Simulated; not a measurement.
Data:

HfO$_{2}$:
```cif
data_HfO2
_chemical_formula_sum 'Hf1 O2'
_space_group_name_H-M_alt 'P 1'
_space_group_IT_number 1
_cell_length_a 3.57688
_cell_length_b 3.57688
_cell_length_c 3.57688
_cell_angle_alpha 60.000
_cell_angle_beta 60.000
_cell_angle_gamma 60.000
loop_
_space_group_symop_operation_xyz
  'x, y, z'
loop_
_atom_site_label
_atom_site_type_symbol
_atom_site_fract_x
_atom_site_fract_y
_atom_site_fract_z
_atom_site_occupancy
Hf1 Hf 0.00000 0.00000 0.00000 1
O1 O 0.25000 0.25000 0.25000 1
O2 O 0.75000 0.75000 0.75000 1
```

This is the r²SCAN-relaxed structure.

### Question
All from r²SCAN (plane waves, PAW), unless another level is named. Predict the Bader charges.

### Answer
Hf +2.77, O -1.39 e.

Space group Fm-3m (fluorite). This is a known high-temperature phase of the composition, computed here at zero pressure and temperature. Symmetry was held in the r²SCAN relaxation; its stability against distortions is not shown here. The run is not spin-polarised. Scalar-relativistic: spin–orbit coupling is off unless named, which matters more the heavier the elements.

Potentials: the later of the program's two PAW sets.
